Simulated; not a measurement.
SiGe (wurtzite, P6_3mc) at seven volumes, r²SCAN (plane waves, PAW), shape and atoms relaxed at each. One row is withheld.

```csv
V (Å³/atom),P (GPa),gap on the k-mesh (eV)
19.383,9.79,0.50
20.022,5.99,0.56
20.661,2.75,0.61
21.300,0.00,0.66
21.939,-2.33,0.70
22.578,-4.31,0.61
23.217,?,?
```

**Question.** Fit the shown pressures and predict the withheld one.

**Answer.** P = (3/2)B₀(x^(7/2) − x^(5/2))[1 + (3/4)(B′ − 4)(x − 1)] with x = (V₀/V)^(2/3). Least squares on the six rows gives V₀ = 21.301 Å³/atom, B₀ = 84.2 GPa, B′ = 4.41. At V = 23.217, x = 0.9442 and P = -6.00 GPa. The run itself gave -5.98 GPa.

**Question.** Do the same for the gap.

**Answer.** A parabola in y = ln(V/V₀) gives E_g = 0.66 + (0.5)y + (-14)y² eV; at y = 0.0861 that is 0.59 eV. The run gave 0.52 eV, so one smooth curve does not hold; the edges may move to other bands or points.

The first step of the workflow began from a Materials Project structure, measured or hypothetical; the Crystallography Open Database copy checked does not list it. Its standing as an ambient phase is unchecked. The r²SCAN relaxation kept the symmetry of its start; whether a distortion lowers the energy is not shown. Scalar-relativistic: spin–orbit coupling is off unless named, which matters more the heavier the elements.

Potentials: the later of the program's two PAW sets.
